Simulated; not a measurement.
## Calculated quadrupolar parameters for MgCrInS₄

The cell is a computed structure from the Materials Project (it need not be an observed phase).

Space group Imma (No. 74); a = 7.3672, b = 7.5164, c = 10.6154 Å.

```
site  Wyckoff  site symmetry       x       y       z
  Mg       4e            mm2  0.5000  0.2500  0.3742
  Cr       4d          .2/m.  0.7500  0.7500  0.2500
  In       4b          2/m..  0.5000  0.5000  0.0000
  S7       8h            m..  0.5000  0.9680  0.2491
  S8       8i            .m.  0.2430  0.7500  0.4791
```

One atom of each set is listed; the run and its k-mesh use a cell of 14 atoms with edges of 7.47, 7.47, 7.47 Å.

All values are calculated (DFT, PBE, plane waves and PAW, scalar-relativistic, collinear spin, 420 eV cutoff, Γ-centred 5×5×5 k-points, Fermi–Dirac smearing 0.02 eV), not measured. Start moments as typed (μB): 3 on each Cr, none on the rest.

C_Q = eQV_zz/h, which is 24.18 MHz for Q = 1 b and V_zz = 10²¹ V/m²; η = (V_xx − V_yy)/V_zz.

²⁵Mg: I = 5/2, Q = 199.4 mb; ⁵³Cr: I = 3/2, Q = -150.0 mb; 113In: I = 9/2, Q = 761.0 mb; ³³S: I = 3/2, Q = -69.40 mb. Nuclear quadrupole moments: year-2017 set (Pyykkö).

Task: What field gradients does the calculation give at each kind of site?

Result: 

```json
{"site": "Mg", "atoms": "2", "first shell": "4 S at 2.45–2.50 Å", "V_zz (10²¹ V/m²)": "0.30", "η": "0.34", "C_Q (MHz)": "1.46"}
{"site": "Cr", "atoms": "2", "first shell": "6 S at 2.43–2.47 Å", "V_zz (10²¹ V/m²)": "-1.21", "η": "0.68", "C_Q (MHz)": "4.38"}
{"site": "In", "atoms": "2", "first shell": "6 S at 2.60–2.66 Å", "V_zz (10²¹ V/m²)": "3.82", "η": "0.54", "C_Q (MHz)": "70.3"}
{"site": "S7", "atoms": "4", "first shell": "2 Cr at 2.47 Å, 1 Mg at 2.50 Å, 1 In at 2.66 Å", "V_zz (10²¹ V/m²)": "-1.89", "η": "0.39", "C_Q (MHz)": "3.17"}
{"site": "S8", "atoms": "4", "first shell": "1 Cr at 2.43 Å, 1 Mg at 2.45 Å, 2 In at 2.60 Å", "V_zz (10²¹ V/m²)": "1.41", "η": "0.96", "C_Q (MHz)": "-2.36"}
```

Without spin–orbit coupling (the program notes it for In) the gradients can shift by some per cent, and by up to a factor of two, as the program warns. With a gap of 0.9 eV on this mesh, small gradients can still move by 0.1 × 10²¹ V/m² or more as the k-mesh gets denser. All moments are parallel here, as the start or the cell imposes; many such compounds order antiparallel, where fields and spin densities carried over to other atoms largely cancel. The magnetic order is the one that the run reached from its start moments, not necessarily the measured one. Where η is near 1 the sign of V_zz means little.

Cost: the run behind this (14 atoms in its input) took 2 min on one thread of Arm Neoverse V2, with a peak memory of 1.2 GiB. Command: `dft run input.yaml --threads 1 --pin off --max-ram 3072MiB --backend cpu --events-out ev --progress --plain --runs-dir out`. The host was shared, and the program was a development build.
